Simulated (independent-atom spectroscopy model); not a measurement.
**Angle-resolved photoemission from 2.6 nm Be on Si**

Calculated: angle-resolved photoelectron peak ratio of a uniform film on a substrate, with effective attenuation lengths from TPP-2M inelastic mean free paths (nominal band gaps) corrected for elastic scattering by the single-scattering albedo, Dirac-Hartree-Slater cross sections, magic-angle geometry in the dipole approximation. Angles are from the surface normal. Film Be (1.66 g/cm³) on Si (2.33 g/cm³), photon energy 1253.6 eV, peaks Be 1s (film) and Si 2s (substrate).

Attenuation lengths: 2.68 nm for the film peak in the film, 2.60 nm for the substrate peak in the film and 2.33 nm in the substrate.

The ratio is R = R∞·[1 − exp(−d/(L_f cos θ))]/exp(−d/(L_s cos θ)), with L_f and L_s the first two lengths and R∞ = 0.5908 the ratio of the bulk signals, which holds the third.

```
emission angle (°)  film/substrate ratio
                 0                 0.996
                10                  1.02
                20                  1.10
                30                  1.26
                40                  1.56
                45                  1.81
                50                  2.18
                55                  2.75
```
